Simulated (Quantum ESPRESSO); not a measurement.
# SiH₃F: field gradients at the nuclei

```yaml
crystal:
  lattice:
    - [4.86588, 0.00000, 0.00000]
    - [0.00000, 7.99411, 0.00000]
    - [-3.66545, 0.00000, 7.83518]
  atoms:
    - { symbol: Si, position: [0.89532, 0.76985, 0.09092] }
    - { symbol: Si, position: [0.10468, 0.23015, 0.90908] }
    - { symbol: Si, position: [0.10468, 0.26985, 0.40908] }
    - { symbol: Si, position: [0.89532, 0.73015, 0.59092] }
    - { symbol: H, position: [0.21507, 0.78161, 0.21982] }
    - { symbol: H, position: [0.78493, 0.21839, 0.78018] }
    - { symbol: H, position: [0.78493, 0.28161, 0.28018] }
    - { symbol: H, position: [0.21507, 0.71839, 0.71982] }
    - { symbol: H, position: [0.68751, 0.88130, 0.12836] }
    - { symbol: H, position: [0.31249, 0.11870, 0.87164] }
    - { symbol: H, position: [0.31249, 0.38130, 0.37164] }
    - { symbol: H, position: [0.68751, 0.61870, 0.62836] }
    - { symbol: H, position: [0.78644, 0.90613, 0.56129] }
    - { symbol: H, position: [0.21356, 0.09387, 0.43871] }
    - { symbol: H, position: [0.21356, 0.40613, 0.93871] }
    - { symbol: H, position: [0.78644, 0.59387, 0.06129] }
    - { symbol: F, position: [0.89055, 0.83439, 0.90934] }
    - { symbol: F, position: [0.10945, 0.16561, 0.09066] }
    - { symbol: F, position: [0.10945, 0.33439, 0.59066] }
    - { symbol: F, position: [0.89055, 0.66561, 0.40934] }
```
The geometry is a computed Materials Project entry, not a measured one. It is SiH3F in P2₁/c; whether this form has been observed was not checked. Stability against distortions was not tested. Forces on the atoms reach 0.22 eV/Å at this level.

Computed: field gradients by PBE PAW (JTH datasets; density from pw.x of a modified build of Quantum ESPRESSO, gradients reconstructed from it by a script), 30 Ha, k-mesh 5×3×3 through Γ.

```
site                       site symmetry  Vzz (a.u.)   η_Q  ∣C_Q∣ (MHz)
-------------------------  -------------  ----------  ----  -----------
Si (atoms 1, 2, 3, 4)                  1       0.842  0.05            –
H1 (atoms 5, 6, 7, 8)                  1       0.139  0.04   0.093 (²H)
H2 (atoms 9, 10, 11, 12)               1       0.138  0.04   0.093 (²H)
H3 (atoms 13, 14, 15, 16)              1       0.137  0.04   0.092 (²H)
F (atoms 17, 18, 19, 20)               1       1.282  0.03            –
```

Quadrupole moments taken as inputs (sizes, barn, from the tables of PySCF and pymatgen): ²H 0.00286.

Convention: |Vzz| is the largest principal value, η_Q = (Vxx − Vyy)/Vzz, |C_Q| = |eQVzz/h|. Cores are frozen. Against all-electron runs on small test molecules, this scheme's |Vzz| missed by −6 % on Si, −3 to +1 % on H, −6 to +4 % (−29 % in KF) on F.
